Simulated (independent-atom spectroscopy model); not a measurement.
## Electron backscattering and penetration of Ce₃InC

Material: Ce₃InC, density 6.763 g/cm³ (from a cell in the Crystallography Open Database). Monte Carlo simulation with 6000 electron tracks, free-atom Dirac elastic cross sections and the Joy-Luo stopping power; no straggling, secondaries or channelling.

Beam tilt 45° from the normal.

```
beam (keV)  backscatter coefficient  mean exit energy / beam energy  depth holding 99 % of tracks (nm)  median deposition depth (nm)  radius holding 90 % of exits (nm)
         3                     0.47                            0.74                                 78                            20                                 40
        20                     0.53                            0.78                               1400                           370                                750
        25                     0.52                            0.79                               1900                           530                               1100
```

Run: 1.8 s of CPU time on 1 thread of Intel(R) Xeon(R) Processor @ 2.60GHz (shared host), peak memory 0.87 GiB.
